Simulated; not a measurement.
Nb2O5 in space group C2/m (No. 12; Nb on 4i, O on 4i, O on 2a, O on 4i) at seven volumes, r²SCAN (plane waves, PAW), shape and atoms relaxed at each. One row is withheld.

```tsv
V (Å³/atom)	P (GPa)
12.764	19.70
13.185	11.89
13.606	5.28
14.027	0.00
14.448	?
14.868	-6.65
15.289	-7.98
```

### Question
Fit the shown pressures and predict the withheld one.

### Answer
P = (3/2)B₀(x^(7/2) − x^(5/2))[1 + (3/4)(B′ − 4)(x − 1)] with x = (V₀/V)^(2/3). Least squares on the six rows gives V₀ = 14.046 Å³/atom, B₀ = 141 GPa, B′ = 8.37. At V = 14.448, x = 0.9814 and P = -3.53 GPa. The run itself gave -3.98 GPa.

The workflow started from a Materials Project entry (that database holds measured and hypothetical structures alike); the Crystallography Open Database copy checked does not list it. COD files the formula under space group No. 3, 15, 139, so this cell is another polymorph or a model. Whether it is the stable phase at ambient conditions was not checked. The r²SCAN relaxation kept the symmetry of its start; its stability against distortions is not shown here. No spin polarisation was allowed.

Potentials: the later of the program's two PAW sets.
